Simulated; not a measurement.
# Is this In3GaP4 stable against decomposition?

Theory: DFT PBE, scalar-relativistic, plane waves, PAW. Settings: cutoff 420 eV, Γ-centred meshes spaced at most about 0.3 Å⁻¹, and about 0.25 Å⁻¹ or finer for metals (2π included), Gaussian smearing. No spin polarisation.

Formation energies are uncorrected and refer to the elements' standard structures at the same level. The references include black phosphorus.

These are static total energies at zero pressure. The reference form of P is held partly by dispersion forces, which this level lacks.

The competitors are the elements and 6 reference phases of this chemical system (from databases or known types: GaP, In3Ga, InGa, InGaP2, InP, InP3), relaxed at the same level; other known phases may be missing.

The candidate was reached from: In and Ga ordered on rock salt sites.

```yaml
crystal:
  lattice:
    - [5.46137, 0.00000, 0.00000]
    - [0.00000, 5.46137, 0.00000]
    - [0.00000, 0.00000, 5.46137]
  atoms:
    - { symbol: In, position: [0.00000, 0.00000, 0.50000] }
    - { symbol: In, position: [0.50000, 0.00000, 0.00000] }
    - { symbol: In, position: [0.00000, 0.50000, 0.00000] }
    - { symbol: Ga, position: [0.50000, 0.50000, 0.50000] }
    - { symbol: P, position: [0.50000, 0.50000, 0.00000] }
    - { symbol: P, position: [0.00000, 0.50000, 0.50000] }
    - { symbol: P, position: [0.50000, 0.00000, 0.50000] }
    - { symbol: P, position: [0.00000, 0.00000, 0.00000] }
```

The lowest competing mixture at this composition:

| phase | space group | source | share of atoms | ΔE_f (eV/atom) |
| --- | --- | --- | --- | --- |
| GaP | F-43m (No. 216) | Materials Project | 0.2500 | -0.432 |
| InP | F-43m (No. 216) | Materials Project | 0.7500 | -0.245 |

Question: What are the hull's energy here, the candidate's formation energy and its margin?

Answer: The hull lies at -0.292 eV/atom, the weighted sum of the last column. The candidate has 0.032 eV/atom, which is 0.32 eV/atom above it. The candidate matches no cell in the subsets of the Crystallography Open Database and the Materials Project at hand. The margin is far too high for a likely synthesis.
